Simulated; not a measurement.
Input:

KPrS2:
```xyz
4
Lattice="2.0998 1.2123 7.3376 -2.0998 1.2123 7.3376 0.0000 -2.4246 7.3376" Properties=species:S:1:pos:R:3 pbc="T T T"
Pr     0.0000     0.0000    11.0064
K      0.0000     0.0000     0.0000
S      0.0000     0.0000     5.1944
S      0.0000     0.0000    16.8184
```
Starting moments (μB, in the order of the atoms Pr K S S): 2.1 0.0 0.0 0.0.

This is the r²SCAN-relaxed structure. x, y and z are the axes in which the lattice vectors are written.

Task: All from plane-wave PAW r²SCAN, unless another level is named. Predict the band gap.

Result: 0.99 eV (indirect).

Task: Predict the smallest direct gap on the standard path.

Result: 1.12 eV.

Task: What about the conduction-band minimum?

Result: off the standard path, at k = (-0.083, 0.260, -0.417) in fractions of the reciprocal lattice vectors, or any point equivalent to it by symmetry.

Space group R-3m. The workflow started from an entry of the Crystallography Open Database (COD, 302 K). Its standing as an ambient phase is unchecked. The cell was relaxed with r²SCAN under the symmetry of its start; its stability against distortions is not shown here. The final state is ferromagnetic, the only order run, not a proven ground state. The cell computed holds one magnetic atom, so no antiferromagnetic order was within reach. Caveat: open 4f shells can settle in a state that is not the lowest. Other orbital occupations within this spin state were not tried. No Hubbard U is applied. Spin–orbit coupling is left out wherever it is not named.

Potentials: the later of the program's two PAW sets.
